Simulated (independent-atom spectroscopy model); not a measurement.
Calculated for a thin film: kinematic factor at the mean atomic weight, Rutherford cross section in the laboratory frame with L'Ecuyer screening, area = atoms × cross section. Energy loss, isotope splitting and nuclear resonances are left out, resolution is ideal, and atoms about as light as the ion give no peak. Conditions: 2 MeV ⁴He ions, scattering angle 120°.

Q: Which composition gives this spectrum?

```csv
energy (keV),relative intensity
1744,21.7
1887,100.0
```

In this model the signal per atom, relative to the largest, is 0.217 for the peak at 1744, 1.00 for the peak at 1887.

A. Sr₂Pb
B. Sr₂Pb₃
C. SrPb
D. SrPb₃

A: C. Assignments: 1744 Sr, 1887 Pb. Intensity over signal per atom gives Sr 21.7/0.217 ≈ 100, Pb 100.0/1.00 ≈ 100, in the ratio 1 : 1.
